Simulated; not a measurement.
**K2InAs2C, a known structure type with other elements, at an estimated volume**

```
C As In K
1.0
     0.00000    0.00000    6.65499
     6.64322    0.00000    0.00000
     3.32161    7.49985   -3.32750
C As In K
2 4 2 4
Cartesian
  0.0000 0.0000 1.6637
  0.0000 0.0000 4.9912
  4.7572 1.5153 3.3275
  5.2076 5.9846 0.0000
  8.0788 5.9846 3.3275
  1.8860 1.5153 0.0000
  3.3216 0.0000 4.9912
  3.3216 0.0000 1.6637
  4.9095 4.8584 3.3275
  5.0553 2.6414 0.0000
  1.5879 2.6414 3.3275
  8.3769 4.8584 0.0000
```

Method: r2SCAN, no spin polarisation; PAW, plane waves to 500 eV, 6×6×6 Γ-centred mesh, fermi-dirac occupations (width 0.1 eV), atoms fixed.

- Forces: The largest is on As3 (and as large on other atoms): 1.29 eV/Å, components (1.18, -0.52, 0.00). It makes 105° with the line to a nearest neighbour, In7 at 2.67 Å.
- Contacts: As–In at 2.67 Å: least valence density 0.37 e/Å³ and ELF 0.42 there. C–As at 2.94 Å: least valence density 0.17 e/Å³ and ELF 0.36 there. C–In at 3.32 Å: least valence density 0.09 e/Å³ and ELF 0.10 there. Both are smooth PAW fields, read partly inside the augmentation spheres.
- Stress: The pressure is -1.6 GPa (compression positive), so with the atoms held at these fractions the cell would first shrink; the forces are large, so a full relaxation may end otherwise. The principal stresses -2.1, -1.9, -0.6 GPa differ, so its shape would change too.
- Formation energy: 0.61 eV an atom against the elements' usual phases (free molecules for gases, crystals otherwise, with no correction for O₂ or N₂), so at this geometry it isn't bound against them. Relaxing would lower it.
- Electronic structure: It is a metal, with about 6.3 states/eV a cell as the mean within 0.25 eV of the Fermi level, mostly C p (63 %) and As p (15 %).

Origin: a known structure type with other elements, at an estimated volume, so it need not be a known compound. Caveats: many states at the Fermi level without spin polarisation, so a magnetic state may lie lower.

Run time: the run behind this (12 atoms in its input) took 2.9 min of wall time on one thread (processor not recorded). The program was a development build.
